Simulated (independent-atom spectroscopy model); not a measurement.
Calculated thin-foil intensities (RBEB ionisation, xraylib yields and rates) for an ideal detector. Only a fixed set of main lines is modelled (Kα, Kβ; from Sc Lℓ, Lη, Lα, Lβ1-4,6,15, Lγ1-3; from Gd Mα and Mβ, which are rough), and Siegbahn partners within 80 eV are merged at their weighted mean. Lines under 0.5 % are left out. Conditions: 100 keV beam, spectrum up to 40 keV.

Q: Which composition gives this spectrum?

```tsv
energy (keV)	relative intensity
0.446	4.8
0.454	1.6
0.511	19.0
0.518	6.6
0.525	100.0
0.590	1.7
1.582	40.5
1.633	11.2
3.313	67.6
3.590	7.8
4.950	45.6
5.427	6.0
6.753	0.89
7.650	19.8
8.607	1.6
8.709	8.4
8.847	2.1
9.048	3.4
10.144	1.5
10.490	0.93
```

In this model the signal per atom, relative to the largest, is 0.564 for the peak at 4.950, 0.309 for the peak at 0.525, 1.00 for the peak at 1.582, 0.557 for the peak at 3.313.

A. K₃LuV₂O₈
B. K₂Lu₃V₂O₉
C. K₂Lu₂V₃O₈
D. K₂LuV₂O₄

A: A. Assignments: 0.446 V Lℓ, 0.454 V Lη, 0.511 V Lα1,2, 0.518 V Lβ1, 0.525 O Kα1,2, 0.590 V Lβ3,4, 1.582 Lu Mα1,2, 1.633 Lu Mβ, 3.313 K Kα1,2, 3.590 K Kβ1,3, 4.950 V Kα1,2, 5.427 V Kβ1,3, 6.753 Lu Lℓ, 7.650 Lu Lα1,2, 8.607 Lu Lβ4, 8.709 Lu Lβ1, 8.847 Lu Lβ3, 9.048 Lu Lβ2,15, 10.144 Lu Lγ1, 10.490 Lu Lγ2,3. Intensity over signal per atom gives V 45.6/0.564 ≈ 81, O 100.0/0.309 ≈ 320, Lu 40.5/1.00 ≈ 40, K 67.6/0.557 ≈ 120, in the ratio 2 : 8 : 1 : 3.
